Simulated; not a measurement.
Input file for the unnamed code:

Unnamed-code input:
```yaml
crystal:
  lattice:
    - [0.0, 1.7658820169, 1.7658820169]
    - [1.7658820169, 0.0, 1.7658820169]
    - [1.7658820169, 1.7658820169, 0.0]
  atoms:
    - { symbol: C, position: [0.5, 0.5, 0.5] }
    - { symbol: C, position: [0.75, 0.75, 0.75] }
kpoints:
  mp_grid: { grid: [13, 13, 13] }
  band_path:
    path:
      - [[0.0, 0.0, 0.0], [0.5, 0.0, 0.5], [0.625, 0.25, 0.625]]  # Γ-X-U
      - [[0.375, 0.375, 0.75], [0.0, 0.0, 0.0], [0.5, 0.5, 0.5], [0.5, 0.25, 0.75], [0.5, 0.0, 0.5]]  # K-Γ-L-W-X
      - [VBM, CBM]
    npoints: 18
basis: { xc_grid: 2 }
hamiltonian:
  xc: lda
  pseudopotentials: { kind: paw }
scf:
  n_extra_bands: 8
  convergence: { dr2_threshold: 0.0000000001 }
  occupations: { method: fixed }
checkpoint: { write: static.run }
output:
  forces: true
  stress: true
  eigenvalues: true
  cutoff_correction: 700 eV
  dos:
    e_range: [-15.0, 12.0]
    de: 0.05
    nscf_kmesh: { grid: [20, 20, 20] }
    projected: { site_lists: { cell: [C] } }
```

Output (shortened):

```
Pseudopotentials: kind: paw
Pseudopotential: C, paw, valence charge 4
Functional definition: SPW92
Crystal: 2 atoms, lattice volume = 11.013 Å³
Basis set: ecut = 420 eV, 181 PW (Γ), exchange–correlation on 36×36×36 points (8 copies of the dense FFT grid, shifted against one another)
Bands: 12, of which v1, the nominal top of the filled ones, is band 4 counted from 1 (3 counted from 0)
Symmetry: 48 space group operations
Space group: Fd-3m (ITA 227), of the structure as read, at distance tolerance 2.2e-5 Å
k-points: 84 of 2197
PAW frozen core: C, regenerated for the run's functional, and the local potential with it
Initial wavefunctions: pseudopotential atomic-orbital guess
Eigensolver: davidson
Functional: x = slater, c = lda
SCF iter   1: F=—  HF=-485.985970 eV  |F-HF|=—  |Δ(HF+E_count)|=         —  Δρ=7.49e-3  dr2=2.32e-3  ethr=1.77e-3  ⟨swp⟩=4.0  Hψ=4787  notcnv=0  defer=473
all-band conjugate gradients solve this SCF's bands
preconditioner: auto → none
SCF iter   2: F=—  HF=-485.985364 eV  |F-HF|=—  |Δ(HF+E_count)|=   6.05e-4  Δρ=3.53e-3  dr2=4.79e-4  ethr=2.90e-5  ⟨swp⟩=1.0  Hψ=1680  notcnv=0  defer=471
SCF iter   3: F=—  HF=-485.985232 eV  |F-HF|=—  |Δ(HF+E_count)|=   1.33e-4  Δρ=1.37e-4  dr2=1.49e-6  ethr=5.99e-6  ⟨swp⟩=1.8  Hψ=882  notcnv=0  defer=501
SCF iter   4: F=—  HF=-485.985231 eV  |F-HF|=—  |Δ(HF+E_count)|=   5.33e-7  Δρ=3.07e-5  dr2=5.81e-8  ethr=1.86e-8  ⟨swp⟩=2.0  Hψ=1009  notcnv=0  defer=247
SCF iter   5: F=—  HF=-485.985231 eV  |F-HF|=—  |Δ(HF+E_count)|=   7.52e-9  Δρ=7.44e-6  dr2=5.36e-9  ethr=7.26e-10  ⟨swp⟩=2.3  Hψ=1091  notcnv=0  defer=247
SCF iter   6: F=-485.985231 eV  HF=-485.985231 eV  |F-HF|=3.12e-11  |Δ(HF+E_count)|=   2.32e-9  Δρ=8.03e-7  dr2=5.16e-11  ethr=1.25e-12  ⟨swp⟩=7.1  Hψ=5471  notcnv=0
SCF 1 converged in 6 iterations: F = -485.985231 eV  dr2 = 5.16e-11
NSCF: frozen V_eff on 16 k-points
NSCF: frozen V_eff on 16 k-points
NSCF: frozen V_eff on 16 k-points
NSCF: frozen V_eff on 13 k-points
NSCF: frozen V_eff on 7 k-points
NSCF: frozen V_eff on 4 k-points
NSCF: frozen V_eff on 7 k-points
NSCF: frozen V_eff on 4 k-points
NSCF: frozen V_eff on 7 k-points
NSCF: frozen V_eff on 2 k-points
NSCF: frozen V_eff on 5 k-points
NSCF: frozen V_eff on 5 k-points
NSCF: frozen V_eff on 5 k-points
NSCF: frozen V_eff on 4 k-points
NSCF: frozen V_eff on 129 k-points
NSCF: frozen V_eff on 256 k-points
SCF converged after 6 iterations
Free energy (F): -485.985231 eV
Harris-Foulkes:  -485.985231 eV  (|F-HF|=3.12e-11)
Internal energy: -485.985231 eV  (E = F + TS)
E sigma→0 (E₀):  -485.985231 eV
Estimated correction to a cutoff of 700 eV: -0.009975 eV
Fermi energy:    13.602511 eV
--- Per-component energies (eV) ---
  E_band       = 36.059947
  E_kinetic    = 186.502118
  E_local      = -122.221842  (includes V_loc(G=0)·N_el)
  E_nonlocal   = 55.776318
  E_hartree    = 26.159559
  E_xc         = -97.211120
  E_vxc        = -121.032448  (∫ρ·V_xc dr)
  E_paw        = -183.708632  (= ΣΔE_a)
  E_vpaw       = -15.283274  (= ΣTr[D̂ρ^β])
  E_aug_tail   = 0.000017  (compensation charges beyond the density's cutoff)
  E_ewald      = -351.407314
  E_core_change = 0.125665  (= ΣΔE_core)
  E_smearing   =  0.000000  (= −TS)
  E_closure    = 0.000000  (closes the sum)
  Σ components = -485.985231   (vs F -485.985231, Δ=0.00e0)
  [band-id]    e_kinetic+e_local+e_nonlocal+2·e_hartree+e_vxc+e_vpaw+e_augmentation_tail = 36.060008   (vs E_band 36.059947, Δ=6.08e-5)
--- Forces (eV/Å), atoms counted from 1 ---
  atom   1  C      0.00000000     0.00000000     0.00000000
  atom   2  C      0.00000000     0.00000000     0.00000000
  max |Σ_I F_I| component: 7.40e-17 eV/Å
--- Stress (GPa, compression-positive) ---
       -0.018245       0.000000       0.000000
        0.000000      -0.018245       0.000000
        0.000000       0.000000      -0.018245
  P = ⅓ Tr σ = -0.0182 GPa (-0.182 kbar)
  The stress holds the Pulay correction. Without it, at fixed plane waves, as pw.x and ABINIT print it: P = -1.3310 GPa
  The stress includes an estimate of the error left by incomplete SCF convergence (largest component -0.0004 GPa).
--- Band table (eV; the first three rows and the last of 84) ---
  k-point 0: bands = ["-8.1262", "13.6025", "13.6025", "13.6025", "19.2260", "19.2260", "19.2260", "27.7752", "32.9545", "40.5629", "40.5629", "41.1917"]
  k-point 1: bands = ["-7.9593", "12.5183", "13.3129", "13.3129", "19.5988", "19.5988", "19.8843", "27.8690", "33.2236", "38.3940", "38.3940", "40.5951"]
  k-point 2: bands = ["-7.4601", "10.2210", "12.6629", "12.6629", "20.4435", "20.4435", "20.9953", "28.1382", "33.8231", "36.7605", "36.7605", "39.6729"]
  k-point 83: bands = ["0.8215", "2.2926", "4.6581", "5.6608", "23.7344", "23.9380", "26.0871", "27.2791", "34.1200", "35.9246", "43.2348", "45.1605"]
  band table: 12 of 12 bands, residual norms ≤ 1.0e-3 eV
```

Cost: roughly 4 core-seconds on shared cores.

The LDA relaxation kept the symmetry of its start.

Potentials: the later of the program's two PAW sets.

The unnamed code is a plane-wave DFT program.
